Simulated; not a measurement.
RbBiF6 in space group R-3 (No. 148; Rb on 3b, Bi on 3a, F on 18f) under volume change, DFT-r²SCAN with PAW potentials, shape and atoms relaxed at each volume.

```json
[
 {"V (Å³/atom)": "15.206", "E − E(relaxed) (meV/atom)": "9.6", "P (GPa)": "2.26", "gap on the k-mesh (eV)": "3.83"},
 {"V (Å³/atom)": "15.708", "E − E(relaxed) (meV/atom)": "___", "P (GPa)": "___", "gap on the k-mesh (eV)": "___"},
 {"V (Å³/atom)": "16.209", "E − E(relaxed) (meV/atom)": "1.0", "P (GPa)": "0.62", "gap on the k-mesh (eV)": "3.86"},
 {"V (Å³/atom)": "16.710", "E − E(relaxed) (meV/atom)": "0.0", "P (GPa)": "0.00", "gap on the k-mesh (eV)": "3.87"},
 {"V (Å³/atom)": "17.212", "E − E(relaxed) (meV/atom)": "___", "P (GPa)": "___", "gap on the k-mesh (eV)": "___"},
 {"V (Å³/atom)": "17.713", "E − E(relaxed) (meV/atom)": "2.6", "P (GPa)": "-0.80", "gap on the k-mesh (eV)": "3.89"},
 {"V (Å³/atom)": "18.214", "E − E(relaxed) (meV/atom)": "5.6", "P (GPa)": "-1.07", "gap on the k-mesh (eV)": "3.89"}
]
```

### Question
Some entries are withheld; supply them.

### Answer

- 17.212, E − E(relaxed) (meV/atom): 0.7
- 17.212, P (GPa): -0.46
- 17.212, gap on the k-mesh (eV): 3.88
- 15.708, E − E(relaxed) (meV/atom): 4.0
- 15.708, P (GPa): 1.37
- 15.708, gap on the k-mesh (eV): 3.85

### Question
What does a third-order Birch–Murnaghan fit give for V₀, B₀ and B′?

### Answer
V₀ = 16.73 Å³/atom, B₀ = 17.2 GPa, B′ = 7.0.

### Question
How does the gap respond to pressure near equilibrium?

### Answer
dE_g/d ln V ≈ 0.3 eV, so dE_g/dP = −(dE_g/d ln V)/B₀ ≈ -19 meV/GPa (for the gap sampled on this mesh).

The workflow started from a Materials Project entry (that database holds measured and hypothetical structures alike); the Crystallography Open Database files this formula in space group No. 148, but the cells were not matched. Whether it is the stable phase at ambient conditions was not checked. The cell was relaxed with r²SCAN under the symmetry of its start; its stability against distortions is not shown here. Scalar-relativistic: spin–orbit coupling is off unless named, which matters more the heavier the elements.

Potentials: the later of the program's two PAW sets.
